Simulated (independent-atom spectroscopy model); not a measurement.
**BaZn₂: microprobe k-ratios**

Material: BaZn₂, density 5.699 g/cm³ (from a DFT-relaxed cell). Simulated microprobe data: single-scattering Monte Carlo (8000 tracks, Dirac elastic cross sections, Joy-Luo stopping), k-ratios against notional pure-element standards, absorption on the way out, no fluorescence or Coster-Kronig feeding. H to Be give no line.

Beam 20 keV at normal incidence, take-off angle 40°.

```tsv
line	mass share (%)	k-ratio	k / mass fraction	escaping fraction	mean depth (nm)
Ba Lα	51.2	0.472	0.92	0.89	440
Zn Kα	48.8	0.506	1.04	0.95	360
```

Run: 3.7 s of CPU time on 1 thread of Intel(R) Xeon(R) Processor @ 2.60GHz (shared host), peak memory 0.87 GiB. The time includes the standards where they had not yet been cached.
